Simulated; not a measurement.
Data:

FeGe:
```
CELL_PARAMETERS angstrom
      3.50865     0.00000     0.00000
      0.00000     3.50865     0.00000
      0.00000     0.00000     4.80339
ATOMIC_POSITIONS crystal
  Ge 0.00000 0.00000 0.00000
  Fe 0.00000 0.00000 0.50000
  Ge 0.50000 0.50000 0.50000
  Fe 0.50000 0.50000 0.00000
```
The run is spin-polarised.

This is the PBE-relaxed structure.

Question: All from PBE in a plane-wave PAW code, unless another level is named. Give the magnetic order.

Answer: antiferromagnetic.

Question: Predict the Bader charges.

Answer: Ge -0.21, Fe +0.21 e.

Space group I4/mmm. A made-up cell: these elements were put on the sites of a structure type; neither database checked (COD, Materials Project) lists it. COD files the formula under space group No. 198, so this cell is another polymorph or a model. Its standing as an ambient phase is unchecked. The PBE relaxation kept the symmetry of its start, as lowered by the spin order; its stability against distortions is not shown here. The final state is antiferromagnetic, chosen from 3 collinear starts compared on coarse meshes (ties went to the first, and starts can fall back to one state), not a proven ground state.

Potentials: the later of the program's two PAW sets.
